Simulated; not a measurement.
**Computed properties of NbSiO**

NbSiO:
```
CELL_PARAMETERS angstrom
      3.24573     0.00000     0.00000
      0.00000     3.24573     0.00000
      0.00000     0.00000     6.88055
ATOMIC_POSITIONS crystal
  Nb 0.00000 0.50000 0.70029
  Nb 0.50000 0.00000 0.29971
  Si 0.00000 0.00000 0.00000
  Si 0.50000 0.50000 0.00000
  O  0.50000 0.00000 0.61023
  O  0.00000 0.50000 0.38977
```

Space group P4/nmm (No. 129); conventional cell a = 3.246 Å, b = 3.246 Å, c = 6.881 Å, α = 90.00°, β = 90.00°, γ = 90.00°.

Method: plane-wave PAW PBEsol. Geometry: relaxed at this level of theory. Other levels are named where they apply.

**Cell and energy**

```json
{
  "volume_per_atom": "12.08 Å³",
  "density": "6.28 g/cm³",
  "Formation energy from the elements (no fitted shifts)": "-1.15 eV/atom"
}
```

**Electronic structure**

```json
{
 "electronic_character": "metallic (no gap)",
 "Density of states at the Fermi level": "0.71 states/eV per atom (mean over ±0.08 eV)",
 "Gap with spin–orbit coupling": "none (metallic)"
}
```

**Magnetism**

```json
{
 "magnetic_order": "non-magnetic (starting moments vanished)"
}
```

**Mechanics**

```json
{
 "Bulk modulus (Birch–Murnaghan fit)": "204 GPa",
 "Pressure derivative B′": "4.6"
}
```

The start of the workflow was typed in or built on a structure type; neither database checked (COD, Materials Project) lists it. Whether it is the stable phase at ambient conditions was not checked. The cell was relaxed with PBEsol under the symmetry of its start; its stability against distortions is not shown here. The workflow began spin-polarised and lost its moments. The references are the lowest solids computed at this level, not always the standard phases (solids in place of the gases). Spin–orbit coupling is left out wherever it is not named.

Potentials: the earlier of the program's two PAW sets. The files were generated under PBE; for other functionals the program regenerates the frozen cores, and for LDA and PBEsol the local potential too.
